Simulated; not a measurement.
GaN in Pnma

Space group Pnma (No. 62); a = 6.064 Å, b = 3.295 Å, c = 5.409 Å, α = 90.00°, β = 90.00°, γ = 90.00°

```
atom  site  symmetry       x       y       z
----  ----  --------  ------  ------  ------
Ga      4c       .m.  0.1679  0.2500  0.4023
N       4c       .m.  0.3283  0.2500  0.1003
```

All Ga atoms are moved by 0.15 Å along [110], the rest is kept.

### Question
Give the symmetry of the changed crystal and its independent sites.

### Answer
Monoclinic, point group m (order 2, from 8), Pearson symbol mP8. (No energy is implied.) Sites in one of the equivalent settings:

Space group Pc (No. 7); a = 3.295 Å, b = 5.409 Å, c = 6.064 Å, α = β = γ = 90.00°

```
atom  site  symmetry       x       y       z
----  ----  --------  ------  ------  ------
Ga      2a         1  0.2717  0.1523  0.1896
Ga      2a         1  0.7717  0.6523  0.3539
N       2a         1  0.2500  0.1497  0.8283
N       2a         1  0.7500  0.3503  0.1717
```

Relaxed structure: PBE, not spin-polarised, no dispersion term. These elements were put into this structure type; it need not be a real phase. Analysis: spglib and pymatgen, 0.01 Å.
